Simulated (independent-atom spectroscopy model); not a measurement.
Microprobe k-ratios of CaLaMgTaO₆

Material: CaLaMgTaO₆, density 6.305 g/cm³ (from a DFT-relaxed cell). Simulated microprobe data: single-scattering Monte Carlo (8000 tracks, Dirac elastic cross sections, Joy-Luo stopping), k-ratios against notional pure-element standards, absorption on the way out, no fluorescence or Coster-Kronig feeding. H to Be give no line. Absorption of lines under 1 keV comes from tables that are poor there, so their k-ratios are uncertain by tens of per cent; lines near an edge of the matrix are ill-defined too.

Input settings:

```yaml
task: "epma"
elements: ["Ca", "La", "Mg", "Ta", "O"]
counts: [1, 1, 1, 1, 6]
density: 6.305   # g/cm^3
beam_energy: 25.0   # keV
take_off_angle: 40   # deg
```

Beam 25 keV at normal incidence, take-off angle 40°.

```tsv
line	mass share (%)	k-ratio	k / mass fraction	escaping fraction	mean depth (nm)
Ca Kα	8.3	0.0718	0.86	0.70	620
La Lα	28.9	0.245	0.85	0.80	590
Mg Kα	5.1	0.0181	0.36	0.22	680
Ta Lα	37.7	0.318	0.84	0.92	510
O Kα	20.0	0.0649	0.32	0.11	700
```

Run: 1.4 s of CPU time on 1 thread of Intel(R) Xeon(R) Processor @ 2.60GHz (shared host), peak memory 0.87 GiB. The time includes the standards where they had not yet been cached.
